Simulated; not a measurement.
PbS in space group P4/nmm (No. 129; Pb on 2c, S on 2a) at seven volumes, LDA (plane waves, PAW), shape and atoms relaxed at each. One row is withheld.

```
V (Å³/atom)  P (GPa)
-----------  -------
22.075          4.55
22.803          2.66
23.531          1.15
24.258          0.00
24.986         -0.91
25.714             ?
26.442         -2.07
```

Q: Fit the shown pressures and predict the withheld one.

A: Third-order Birch–Murnaghan: P = (3/2)B₀(x^(7/2) − x^(5/2))[1 + (3/4)(B′ − 4)(x − 1)] with x = (V₀/V)^(2/3). Least squares on the six rows gives V₀ = 24.254 Å³/atom, B₀ = 33.90 GPa, B′ = 7.75. At V = 25.714, x = 0.9618 and P = -1.57 GPa. The run itself gave -1.58 GPa.

The start of the workflow was typed in or built on a structure type; neither database checked (COD, Materials Project) lists it. It is not the phase usual at ambient conditions (space group No. 225). The LDA relaxation kept the symmetry of its start. At this level the phase is mechanically unstable. The volume moved by -25 % from the start of the relaxation. A crystal of weakly bound layers computed without a dispersion correction: the cell and the soft elastic constants depend strongly on that. Spin–orbit coupling is left out wherever it is not named.

Potentials: the earlier of the program's two PAW sets. The files were generated under PBE; for other functionals the program regenerates the frozen cores, and for LDA and PBEsol the local potential too.
